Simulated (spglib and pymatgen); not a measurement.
A powder of ZnS is trigonal.

Simulated powder pattern, Fe Kα, λ = 1.93735 Å (kinematic, ideal powder, no thermal factors, no anomalous dispersion; the 18 strongest lines at most, above 1 %, up to 2θ = 90°):

| 2θ (°) | I/Imax (%) |
|---|---|
| 34.88 | 8.7 |
| 35.27 | 40 |
| 35.48 | 72 |
| 35.95 | 47 |
| 36.06 | 83 |
| 36.20 | 49 |
| 36.73 | 13 |
| 40.77 | 9.8 |
| 41.99 | 10 |
| 59.25 | 14 |
| 59.87 | 26 |
| 60.01 | 100 |
| 61.12 | 19 |
| 61.75 | 21 |
| 71.08 | 8.9 |
| 71.69 | 9.4 |
| 72.05 | 67 |
| 89.90 | 8.8 |

### Question
Index the lines and give the lattice centring and cell parameters.

### Answer
Centring R, a = b = 3.8740 Å, c = 168.9813 Å, α = β = 90.00°, γ = 120.00°. Lines: 34.88° (0 1 -1 14), 35.27° (1 0 -1 16), 35.48° (0 1 -1 17), 35.95° (1 0 -1 19), 36.06° (0 0 0 54), 36.20° (0 1 -1 20), 36.73° (1 0 -1 22), 40.77° (1 0 -1 34), 41.99° (1 0 -1 37), 59.25° (1 0 -1 70), 59.87° (0 1 -1 71), 60.01° (1 1 -2 0), 61.12° (1 0 -1 73), 61.75° (0 1 -1 74), 71.08° (1 0 -1 88), 71.69° (2 0 -2 17), 72.05° (1 1 -2 54), 89.90° (2 0 -2 71). The structure behind the pattern has space group R3m, hexagonal axes (No. 160); the lines alone need not fix it.

The structure is the DFT-relaxed one (GGA, GGA+U or r2SCAN) of Materials Project entry mp-1201781. (spglib and pymatgen; tolerance 0.01 Å.)
